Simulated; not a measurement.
A run. Input:

Input:
```yaml
crystal:
  lattice:
    - [0.0, 2.7867235416, 2.7867235416]
    - [2.7867235416, 0.0, 2.7867235416]
    - [2.7867235416, 2.7867235416, 0.0]
  atoms:
    - { symbol: Ba, position: [0.0, 0.0, 0.0] }
    - { symbol: O, position: [0.5, 0.5, 0.5] }
kpoints:
  mp_grid: { grid: [9, 9, 9] }
  band_path:
    path:
      - [[0.0, 0.0, 0.0], [0.5, 0.0, 0.5], [0.625, 0.25, 0.625]]  # Γ-X-U
      - [[0.375, 0.375, 0.75], [0.0, 0.0, 0.0], [0.5, 0.5, 0.5], [0.5, 0.25, 0.75], [0.5, 0.0, 0.5]]  # K-Γ-L-W-X
      - [VBM, CBM]
    npoints: 18
basis: { xc_grid: 2 }
hamiltonian:
  xc: pbe
  pseudopotentials: { kind: paw }
scf:
  n_extra_bands: 8
  convergence: { dr2_threshold: 0.0000000001 }
  occupations: { method: fixed }
checkpoint: { write: static.run }
output:
  forces: true
  stress: true
  eigenvalues: true
  cutoff_correction: 700 eV
  dos:
    e_range: [-15.0, 12.0]
    de: 0.05
    nscf_kmesh: { grid: [13, 13, 13] }
    projected: { site_lists: { cell: [Ba, O] } }
```

Output (shortened):

```
Pseudopotential: Ba, paw, valence charge 10
Pseudopotential: O, paw, valence charge 6
Functional definition: PBE
Crystal: 2 atoms, lattice volume = 43.282 Å³
Basis set: ecut = 420 eV, 869 PW (Γ), exchange–correlation on 54×54×54 points (8 copies of the dense FFT grid, shifted against one another)
Bands: 16, of which v1, the nominal top of the filled ones, is band 8 counted from 1 (7 counted from 0)
Symmetry: 48 space group operations
Space group: Fm-3m (ITA 225), of the structure as read, at distance tolerance 3.5e-5 Å
k-points: 35 of 729
SCF iter   1: F=—  HF=-6519.545982 eV  |F-HF|=—  |Δ(HF+E_count)|=         —  Δρ=6.81e-4  dr2=1.03e-4  ethr=1.77e-3  ⟨swp⟩=4.7  Hψ=2889  notcnv=0  defer=194
preconditioner: auto → none
SCF iter   2: F=—  HF=-6519.546526 eV  |F-HF|=—  |Δ(HF+E_count)|=   5.45e-4  Δρ=1.70e-3  dr2=1.42e-3  ethr=6.47e-7  ⟨swp⟩=2.5  Hψ=1221  notcnv=0  defer=209
SCF iter   3: F=—  HF=-6519.546331 eV  |F-HF|=—  |Δ(HF+E_count)|=   1.96e-4  Δρ=7.92e-4  dr2=3.35e-4  ethr=6.47e-7  ⟨swp⟩=2.0  Hψ=733  notcnv=0  defer=199
SCF iter   4: F=—  HF=-6519.546352 eV  |F-HF|=—  |Δ(HF+E_count)|=   2.13e-5  Δρ=2.71e-4  dr2=2.86e-5  ethr=6.47e-7  ⟨swp⟩=2.0  Hψ=767  notcnv=0  defer=205
SCF iter   5: F=—  HF=-6519.546363 eV  |F-HF|=—  |Δ(HF+E_count)|=   1.07e-5  Δρ=2.53e-4  dr2=3.19e-5  ethr=1.79e-7  ⟨swp⟩=1.0  Hψ=448  notcnv=0  defer=168
SCF iter   6: F=—  HF=-6519.546358 eV  |F-HF|=—  |Δ(HF+E_count)|=   4.47e-6  Δρ=1.33e-4  dr2=8.90e-6  ethr=1.79e-7  ⟨swp⟩=1.0  Hψ=451  notcnv=0  defer=163
SCF iter   7: F=—  HF=-6519.546358 eV  |F-HF|=—  |Δ(HF+E_count)|=   4.66e-7  Δρ=4.29e-5  dr2=9.43e-7  ethr=5.56e-8  ⟨swp⟩=1.7  Hψ=498  notcnv=0  defer=161
SCF iter   8: F=—  HF=-6519.546357 eV  |F-HF|=—  |Δ(HF+E_count)|=   5.27e-7  Δρ=8.09e-6  dr2=3.39e-8  ethr=5.89e-9  ⟨swp⟩=2.0  Hψ=542  notcnv=0  defer=162
SCF iter  10: F=-6519.546357 eV  HF=-6519.546357 eV  |F-HF|=0.00e0  |Δ(HF+E_count)|=   1.20e-9  Δρ=4.25e-8  dr2=7.61e-13  ethr=1.00e-12  ⟨swp⟩=10.5  Hψ=4973  notcnv=0
SCF 1 converged in 10 iterations: F = -6519.546357 eV  dr2 = 7.61e-13
NSCF: frozen V_eff on 16 k-points
NSCF: frozen V_eff on 16 k-points
NSCF: frozen V_eff on 16 k-points
NSCF: frozen V_eff on 10 k-points
NSCF: frozen V_eff on 4 k-points
NSCF: frozen V_eff on 3 k-points
NSCF: frozen V_eff on 3 k-points
NSCF: frozen V_eff on 3 k-points
NSCF: frozen V_eff on 3 k-points
NSCF: frozen V_eff on 129 k-points
NSCF: frozen V_eff on 84 k-points
SCF converged after 10 iterations
Free energy (F): -6519.546357 eV
Harris-Foulkes:  -6519.546357 eV  (|F-HF|=0.00e0)
Internal energy: -6519.546357 eV  (E = F + TS)
E sigma→0 (E₀):  -6519.546357 eV
Estimated correction to a cutoff of 700 eV: -0.006061 eV
Fermi energy:    8.305773 eV
--- Per-component energies (eV) ---
  E_band       = -18.419938
  E_kinetic    = 344.407462
  E_local      = -569.962011  (includes V_loc(G=0)·N_el)
  E_nonlocal   = 104.960997
  E_hartree    = 202.621000
  E_xc         = -243.808083
  E_vxc        = -232.286285  (∫ρ·V_xc dr)
  E_paw        = -5383.345567  (= ΣΔE_a)
  E_vpaw       = -70.784495  (= ΣTr[D̂ρ^β])
  E_aug_tail   = 0.002381  (compensation charges beyond the density's cutoff)
  E_ewald      = -974.422537
  E_smearing   =  0.000000  (= −TS)
  E_closure    = 0.000000  (closes the sum)
  Σ components = -6519.546357   (vs F -6519.546357, Δ=0.00e0)
  [band-id]    e_kinetic+e_local+e_nonlocal+2·e_hartree+e_vxc+e_vpaw+e_augmentation_tail = -18.419951   (vs E_band -18.419938, Δ=-1.33e-5)
--- Forces (eV/Å), atoms counted from 1 ---
  atom   1  Ba     0.00000000     0.00000000     0.00000000
  atom   2  O      0.00000000     0.00000000     0.00000000
  max |Σ_I F_I| component: 0.0 eV/Å
--- Stress (GPa, compression-positive) ---
        0.006751       0.000000       0.000000
        0.000000       0.006751       0.000000
        0.000000       0.000000       0.006751
  P = ⅓ Tr σ = 0.0068 GPa (0.068 kbar)
--- Band table (eV; the first three rows and the last of 35) ---
  k-point 0: bands = ["-17.4806", "-6.6265", "-2.0342", "-2.0342", "-2.0342", "7.9371", "7.9371", "7.9371", "11.8532", "13.0896", "13.0896", "13.0896", "15.3081", "15.3081", "15.8607", "18.7575"]
  k-point 1: bands = ["-17.4539", "-6.7054", "-2.0645", "-2.0482", "-2.0482", "7.6890", "7.7992", "7.7992", "12.3584", "12.9104", "13.2931", "13.2931", "15.5909", "15.5909", "16.4048", "18.6869"]
  k-point 2: bands = ["-17.3848", "-6.9055", "-2.1372", "-2.0830", "-2.0830", "7.1882", "7.4814", "7.4814", "12.7100", "13.6612", "13.8637", "13.8637", "16.3008", "16.3008", "17.3901", "18.5134"]
  k-point 34: bands = ["-17.1791", "-6.9859", "-3.0335", "-2.9456", "-2.1259", "7.0683", "8.0220", "8.0989", "12.4623", "13.4182", "15.2234", "17.3335", "17.5487", "17.6824", "18.3730", "18.5085"]
```

Cost: about 6 core-seconds (a rough figure) on shared cores.

The cell was relaxed with PBE under the symmetry of its start. Spin–orbit coupling is left out wherever it is not named.

Potentials: the later of the program's two PAW sets.

The program is a plane-wave DFT code.
